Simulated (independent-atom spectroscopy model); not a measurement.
**Core-loss edges of MgMn₂P₂H₂O₁₀**

Material: MgMn₂P₂H₂O₁₀, density 3.247 g/cm³ (from a DFT-relaxed cell). Simulated for a thin specimen: atoms × partial cross section (first Born approximation, Dirac-Hartree-Slater continuum), single scattering, no white lines or giant resonances. The tabulated P 2p energy lies about 5 eV above that of elemental phosphorus, near the values of phosphates. Listed are K, p, d and f edges from 35 to 3200 eV; where a pair is split by more than 0.35 of the window only the lower edge is given, and overlap of windows is ignored.

Input settings:

```yaml
task: "eels"
elements: ["Mg", "Mn", "P", "H", "O"]
counts: [1, 2, 2, 2, 10]
density: 3.247   # g/cm^3
beam_energy: 200   # keV
collection_angle: 10   # mrad
window: 100   # eV
```

Conditions: 200 keV beam, collection semi-angle 10 mrad, window 100 eV.

```csv
edge (eV),assignment,relative intensity,cross section (b)
47,"Mn M2,3",43.6,39600
49,"Mg L2,3",100.0,182000
135,"P L2,3",64.5,58600
532,O K,7.3,1320
639,"Mn L2,3",3.2,2870
1303,Mg K,0.081,148
2146,P K,0.037,33.6
```

No peak is listed for H: its lines are not excited, lie outside the range or fall under the cut.
